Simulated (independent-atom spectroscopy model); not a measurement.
## Nb₅B₆: neutron scattering length density

Material: Nb₅B₆, density 7.313 g/cm³ (from a DFT-relaxed cell). Computed from tabulated neutron scattering lengths and cross sections; absorption goes as the wavelength, and magnetic scattering is left out.

Wavelength 1 Å.

```
Scattering length density                                : 5.58 × 10⁻⁶ Å⁻²
Absorption coefficient                                   : 21.3 cm⁻¹
Incoherent coefficient                                   : 0.0850 cm⁻¹
N × coherent cross section (no crystal structure)        : 0.437 cm⁻¹
1/e length, absorption and incoherent                    : 0.467 mm
X-ray scattering length density at Cu Kα (rₑNΣf₁, Henke) : 55.0 × 10⁻⁶ Å⁻²
```
